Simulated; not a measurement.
Bi:
```
CELL_PARAMETERS angstrom
      4.57784     0.00000     0.00000
      0.00000     4.86058     0.00000
      0.00000     0.00000    33.00000
ATOMIC_POSITIONS crystal
  Bi 0.00000 0.02149 0.55300
  Bi 0.50000 0.52149 0.44700
  Bi 0.50000 0.59837 0.53804
  Bi 0.00000 0.09837 0.46196
```
The layer is periodic in x and y and isolated along z.

Relaxed with PBE.

### Question
All from PBE in a plane-wave PAW code, unless another level is named. Give the gap with spin–orbit coupling.

### Answer
0.27 eV (the band order may be inverted).

### Question
Next, the ionisation potential (Kohn–Sham)?

### Answer
3.69 eV.

### Question
What about the hole effective mass, in the valley off the standard path, at k = (-0.032, 0.374, 0.000)?

### Answer
0.008 along x, 0.019 along y (mₑ).

### Question
What about the band gap?

### Answer
0.07 eV (nearly direct: the direct gap is 0.07 eV).

Space group Pmn2_1 (polar puckered (GeS)-type). The layer was typed in or built on a layer type; whether it exists free-standing was not checked. The cell was relaxed with PBE under the symmetry of its start; its stability against distortions is not shown here. Spin–orbit coupling is left out wherever it is not named.

Potentials: the later of the program's two PAW sets.
